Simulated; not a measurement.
YOF:
Space group R-3m, hexagonal axes (No. 166); a = b = 3.774 Å, c = 18.819 Å, α = β = 90.00°, γ = 120.00°

| atom | site | symmetry | x | y | z |
|---|---|---|---|---|---|
| Y | 6c | 3m | 0.0000 | 0.0000 | 0.2587 |
| O | 6c | 3m | 0.0000 | 0.0000 | 0.3785 |
| F | 6c | 3m | 0.0000 | 0.0000 | 0.1302 |
(The calculation used a cell of 6 atoms; values per cell refer to that cell.)

Relaxed with PBEsol.

**Question.** Decompose the optical modes at the zone centre into irreducible representations, and say which are infrared and Raman allowed.

**Answer.** Point group -3m: Γ_opt = 3A1g + 2A2u + 3Eg + 2Eu. Infrared: A2u, Eu. Raman: A1g, Eg.

**Question.** Assign frequencies (DFPT, PBEsol (plane waves, PAW); without the LO–TO term).

**Answer.** Eg 135, Eu 227, A1g 233, A2u 239, Eg 301, A1g 353, Eu 412, Eg 460, A1g 469, A2u 482 cm⁻¹.

The workflow started from a Materials Project entry (that database holds measured and hypothetical structures alike); the Crystallography Open Database files this formula in space group No. 166, but the cells were not matched. Whether it is the stable phase at ambient conditions was not checked. The cell was relaxed with PBEsol under the symmetry of its start; its stability against distortions is not shown here. The run is not spin-polarised.

Potentials: the earlier of the program's two PAW sets. The files were generated under PBE; for other functionals the program regenerates the frozen cores, and for LDA and PBEsol the local potential too.
